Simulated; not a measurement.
RbLaTa$_{2}$O$_{7}$ in space group P4/mmm (No. 123; Pearson symbol tP11) at seven volumes, DFT-LDA with PAW potentials, shape and atoms relaxed at each. One row is withheld.

```json
[
 {"V (Å³/atom)": "13.362", "P (GPa)": "12.18", "gap on the k-mesh (eV)": "1.92"},
 {"V (Å³/atom)": "13.803", "P (GPa)": "7.07", "gap on the k-mesh (eV)": "2.02"},
 {"V (Å³/atom)": "14.243", "P (GPa)": "3.07", "gap on the k-mesh (eV)": "2.11"},
 {"V (Å³/atom)": "14.684", "P (GPa)": "-0.01", "gap on the k-mesh (eV)": "2.19"},
 {"V (Å³/atom)": "15.125", "P (GPa)": "-2.33", "gap on the k-mesh (eV)": "2.25"},
 {"V (Å³/atom)": "15.565", "P (GPa)": "?", "gap on the k-mesh (eV)": "?"},
 {"V (Å³/atom)": "16.006", "P (GPa)": "-5.53", "gap on the k-mesh (eV)": "2.24"}
]
```

### Question
Fit the shown pressures and predict the withheld one.

### Answer
P = (3/2)B₀(x^(7/2) − x^(5/2))[1 + (3/4)(B′ − 4)(x − 1)] with x = (V₀/V)^(2/3). Least squares on the six rows gives V₀ = 14.684 Å³/atom, B₀ = 90.2 GPa, B′ = 7.77. At V = 15.565, x = 0.9619 and P = -4.17 GPa. The run itself gave -4.12 GPa.

### Question
Do the same for the gap.

### Answer
A parabola in y = ln(V/V₀) gives E_g = 2.19 + (1.8)y + (-13)y² eV; at y = 0.0583 that is 2.25 eV. The run gave 2.25 eV.

The workflow started from a Materials Project entry (that database holds measured and hypothetical structures alike); the Crystallography Open Database copy checked does not list it. Whether it is the stable phase at ambient conditions was not checked. Symmetry was held in the LDA relaxation. At this level the phase is dynamically unstable (imaginary phonons). The run is not spin-polarised. Scalar-relativistic: spin–orbit coupling is off unless named, which matters more the heavier the elements.

Potentials: the later of the program's two PAW sets.
